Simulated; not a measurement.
TePb:
```
CELL_PARAMETERS angstrom
      0.00000     3.25902     3.25902
      3.25902     0.00000     3.25902
      3.25902     3.25902     0.00000
ATOMIC_POSITIONS crystal
  Te 0.00000 0.00000 0.00000
  Pb 0.50000 0.50000 0.50000
```

Relaxed with HSE06. Special points in fractions of this cell's reciprocal vectors: Γ (0.000, 0.000, 0.000); X (0.500, 0.000, 0.500); U (0.625, 0.250, 0.625); K (0.375, 0.375, 0.750); L (0.500, 0.500, 0.500); W (0.500, 0.250, 0.750).

Q: List the band energies nearest the valence-band maximum at these points for DFT-HSE06 with PAW potentials.

A: In eV from the valence-band maximum; about four levels below and three above (degenerate sets whole), none deeper than 8.9 eV; points with the same levels are listed once.

```
k                    below           above
-  -----------------------  --------------
Γ  -5.96 -1.48 -1.48 -1.48  4.71 4.71 4.71
X  -7.80 -4.85 -3.02 -3.02  3.81 6.16 6.16
U  -8.54 -4.44 -2.48 -2.20  4.11 4.32 5.75
L         -1.02 -1.02 0.00  1.18 1.70 1.70
W  -8.56 -4.08 -4.08 -0.42  2.14 5.86 5.86
```

Space group Fm-3m (rock salt). Symmetry was held in the HSE06 relaxation. The hybrid was solved on a coarse mesh, the path and, where they were found, the r²SCAN edge points; its band edges are the extreme levels among these. Spin–orbit coupling is left out wherever it is not named.

Potentials: the later of the program's two PAW sets.
